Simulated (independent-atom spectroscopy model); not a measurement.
**X-ray reflectivity of SiC / Cu / HfN / Si**

Model calculation of the specular X-ray reflectivity by Parratt recursion with Névot-Croce roughness and Henke factors; no beam divergence or background; θ is the grazing angle of incidence, not 2θ. Photon energy 8047.8 eV; layers from the top.

| layer | density (g/cm³) | thickness (nm) | roughness of its top (nm) |
| --- | --- | --- | --- |
| SiC | 3.17 | 2.06 | 0.69 |
| Cu | 8.72 | 1.9 | 0.2 |
| HfN | 11.96 | 33 | 0.63 |
| Si | 2.33 | substrate | 0.3 |

(θ (°), log₁₀ R): (0.080, -0.01), (0.110, -0.01), (0.140, -0.01), (0.170, -0.01), (0.200, -0.02), (0.230, -0.02), (0.260, -0.03), (0.290, -0.03), (0.320, -0.04), (0.350, -0.06), (0.380, -0.08), (0.410, -0.14), (0.440, -0.38), (0.470, -0.68), (0.500, -1.33), (0.530, -1.13), (0.560, -1.60), (0.590, -1.96), (0.620, -1.58), (0.650, -2.25), (0.680, -2.59), (0.710, -2.00), (0.740, -2.37), (0.770, -4.00), (0.800, -2.50), (0.830, -2.47), (0.860, -3.11), (0.890, -3.27), (0.920, -2.77), (0.950, -2.86), (0.980, -3.41), (1.010, -3.35), (1.040, -3.02), (1.070, -3.12), (1.100, -3.61), (1.130, -3.52), (1.160, -3.20), (1.190, -3.31), (1.220, -3.88), (1.250, -3.66), (1.280, -3.32), (1.310, -3.49), (1.340, -4.22), (1.370, -3.76), (1.400, -3.42), (1.430, -3.64), (1.460, -4.62), (1.490, -3.84), (1.520, -3.51), (1.550, -3.76), (1.580, -5.09), (1.610, -3.94), (1.640, -3.60), (1.670, -3.86), (1.700, -5.51), (1.730, -4.06), (1.760, -3.70), (1.790, -3.94), (1.820, -5.54), (1.850, -4.21)

The reflectivity stays below one half from 0.44° on. Away from its ends the grid shows 13 minima deeper than 0.02 in log₁₀ R, and log₁₀ R is -4.2 at 1.85°. Above the critical angle this step would barely resolve the fastest fringes.
